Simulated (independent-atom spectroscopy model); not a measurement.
## Microprobe k-ratios of ThB₆

Material: ThB₆, density 7.189 g/cm³ (from a cell in the Crystallography Open Database). k-ratios are calculated against notional pure-element standards by Monte Carlo with 8000 tracks; absorption is included, secondary fluorescence is not, and H to Be give no line. Absorption of lines under 1 keV comes from tables that are poor there, so their k-ratios are uncertain by tens of per cent; lines near an edge of the matrix are ill-defined too.

Input settings:

```yaml
task: "epma"
elements: ["Th", "B"]
counts: [1, 6]
density: 7.189   # g/cm^3
beam_energy: 25.0   # keV
take_off_angle: 40   # deg
```

Beam 25 keV at normal incidence, take-off angle 40°.

```csv
line,mass share (%),k-ratio,k / mass fraction,escaping fraction,mean depth (nm)
Th Mα,78.2,0.757,0.97,0.73,530
B Kα,21.8,0.693,3.17,0.24,590
```

Run: 4.6 s of CPU time on 1 thread of Intel(R) Xeon(R) Processor @ 2.60GHz (shared host), peak memory 0.87 GiB. The time includes the standards where they had not yet been cached.
